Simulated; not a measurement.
A Si vacancy next to an O vacancy in α-quartz SiO2, 70 atoms, charge 0

All numbers below come from DFT, PBEsol, PAW, plane waves.

Command:

```sh
dft run in.yaml --threads 2 --pin off --max-ram 20900MiB --runs-dir r --events-out ev --progress --plain --backend cuda --devices 0, --max-vram 18GiB
```

The input less its lattice and atoms:

```yaml
crystal:
  symmetry: { detect: false }
kpoints:
  mp_grid: { grid: [1, 1, 1], shift: [0.25, 0.25, 0.25] }
hamiltonian:
  xc: pbesol
scf:
  occupations: { method: fermi_dirac, width: 0.01 }
relax:
  f_tol: 0.03
  max_steps: 80
  escape_saddle: false
  adjacent_minimum: "off"
output:
  forces: true
  eigenvalues: true
  populations: true
```

Start:

```
Si O
1.0
     9.90164    0.00000    0.00000
    -4.95082    8.57507    0.00000
     0.00000    0.00000   10.88588
Si O
23 47
Direct
  0.23369 0.99898 0.16741
  0.22869 0.99677 0.66544
  0.23578 0.49775 0.16600
  0.23235 0.49585 0.66674
  0.73388 0.99953 0.16639
  0.73565 0.00220 0.66456
  0.73758 0.50216 0.16942
  0.73764 0.50077 0.66775
  0.00155 0.23484 0.33241
  0.99905 0.23064 0.83461
  0.99980 0.73172 0.33244
  0.00166 0.73761 0.83437
  0.50049 0.23363 0.33752
  0.49967 0.23808 0.83267
  0.50024 0.73782 0.33282
  0.50025 0.73727 0.83204
  0.26218 0.26502 0.00018
  0.26052 0.76064 0.00289
  0.26390 0.76551 0.49968
  0.76460 0.26427 0.99851
  0.76518 0.27031 0.49979
  0.76054 0.76285 0.00224
  0.76241 0.76772 0.50291
  0.20493 0.13087 0.10827
  0.20468 0.63109 0.10631
  0.20408 0.63183 0.60789
  0.70494 0.13291 0.10643
  0.70741 0.13243 0.61020
  0.70724 0.63710 0.10664
  0.70649 0.63115 0.60652
  0.36957 0.07519 0.27214
  0.36972 0.07344 0.77265
  0.36691 0.57509 0.27382
  0.36408 0.57012 0.77375
  0.86751 0.07282 0.27553
  0.86657 0.07669 0.77230
  0.86779 0.57049 0.27366
  0.86301 0.57386 0.77340
  0.42551 0.29426 0.44115
  0.42674 0.29137 0.94068
  0.42611 0.79223 0.44095
  0.42480 0.79425 0.94204
  0.92948 0.29748 0.43901
  0.92642 0.29436 0.94236
  0.93115 0.79585 0.44016
  0.92769 0.79623 0.94041
  0.13156 0.20661 0.39576
  0.13195 0.20212 0.89297
  0.13213 0.70571 0.39122
  0.13633 0.70842 0.89310
  0.63295 0.20422 0.39240
  0.63381 0.20473 0.89339
  0.63147 0.70509 0.39496
  0.63461 0.70808 0.89214
  0.07348 0.36947 0.22750
  0.07762 0.36930 0.72907
  0.06872 0.86870 0.22834
  0.06926 0.86331 0.73085
  0.57092 0.36303 0.22954
  0.57276 0.36566 0.73103
  0.57191 0.86841 0.22407
  0.57370 0.86985 0.72593
  0.29658 0.42332 0.05708
  0.29090 0.42381 0.56158
  0.29214 0.92793 0.06064
  0.29356 0.92742 0.56170
  0.79718 0.42784 0.05874
  0.79193 0.42844 0.55929
  0.78985 0.92514 0.06228
  0.79297 0.92579 0.56127
```

Steps:

```csv
step,energy less the first (eV),largest force component (eV/Å)
start,0.000,3.263
1,-1.250,2.287
2,-2.383,1.191
3,-2.650,0.620
4,-2.815,0.644
5,-3.025,0.829
6,-3.558,1.135
7,-3.747,0.848
8,-3.878,0.597
9,-3.956,0.234
10,-4.142,0.643
11,-4.444,0.906
12,-4.952,1.309
13,-5.329,1.087
14,-5.760,0.275
15,-5.927,0.123
16,-6.031,0.128
17,-6.080,0.248
18,-6.084,0.288
19,-6.100,0.097
20,-6.116,0.034
21,-6.119,0.009
```

End:

```
Si O
1.0
     9.90164    0.00000    0.00000
    -4.95082    8.57507    0.00000
     0.00000    0.00000   10.88588
Si O
23 47
Direct
  0.22968 0.97697 0.16622
  0.29383 0.05170 0.62210
  0.25356 0.51825 0.15834
  0.22229 0.47539 0.64900
  0.78596 0.00922 0.17876
  0.73330 0.99219 0.66802
  0.69464 0.46469 0.19354
  0.76480 0.53165 0.67058
  0.02248 0.27513 0.35207
  0.97734 0.23580 0.83673
  0.98557 0.72416 0.33221
  0.03754 0.80971 0.80561
  0.44900 0.20361 0.37335
  0.51754 0.26422 0.83325
  0.52079 0.76194 0.32614
  0.49322 0.71198 0.81923
  0.24747 0.24960 0.00023
  0.26002 0.75722 0.98771
  0.25399 0.74589 0.49577
  0.74437 0.24337 0.00708
  0.74657 0.25972 0.50572
  0.76166 0.74088 0.00009
  0.75898 0.76068 0.49679
  0.20678 0.10171 0.08686
  0.17730 0.59671 0.07015
  0.19273 0.61246 0.60068
  0.74821 0.10211 0.07595
  0.71592 0.13237 0.61051
  0.69698 0.58447 0.08764
  0.68978 0.62362 0.60016
  0.34000 0.06000 0.28338
  0.43487 0.15168 0.71715
  0.41845 0.65123 0.21418
  0.37327 0.55192 0.74247
  0.94190 0.12049 0.26281
  0.85149 0.06450 0.78404
  0.83825 0.56118 0.28815
  0.93645 0.66218 0.71591
  0.33951 0.17174 0.50004
  0.39301 0.28942 0.91106
  0.41106 0.77012 0.43113
  0.40697 0.76151 0.92072
  0.89100 0.30166 0.41532
  0.89632 0.31778 0.91519
  0.92460 0.79722 0.43784
  0.92021 0.80636 0.91477
  0.11967 0.25298 0.47134
  0.09332 0.20655 0.92161
  0.11977 0.69772 0.39277
  0.15681 0.77084 0.87884
  0.59403 0.18660 0.42002
  0.59119 0.18407 0.92045
  0.62828 0.69947 0.38875
  0.62428 0.69747 0.89846
  0.13431 0.42527 0.26952
  0.06990 0.34794 0.72151
  0.06006 0.84100 0.21519
  0.13470 0.96742 0.71543
  0.53438 0.36163 0.27964
  0.65561 0.43285 0.78528
  0.63893 0.93399 0.27255
  0.56967 0.85051 0.71779
  0.29269 0.40281 0.08128
  0.25110 0.39779 0.51929
  0.31154 0.90214 0.08216
  0.30055 0.90558 0.56569
  0.73932 0.35266 0.11495
  0.78200 0.41946 0.57239
  0.80093 0.87805 0.10053
  0.79573 0.92421 0.55982
```

The calculation finished and met its thresholds.


Task: How much energy did the relaxation gain, and which atom moved most?

Result: 6.12 eV in 21 steps, from a start with small random displacements; atom 39 (O) moved 1.25 Å, the median atom 0.32 Å (drift of the whole cell removed).

The run had no spin, and a state with a moment may lie lower. The program warned that the state may not be the lowest. The one k point has no symmetry partners, which can distort the end along one axis.

Timing: a run of the PBEsol relaxation behind this (70 atoms in its input) took 61 s of wall time on one NVIDIA H100 GPU, with 2 threads of AMD EPYC 7R13. The host was shared with other jobs. The program was a development build.
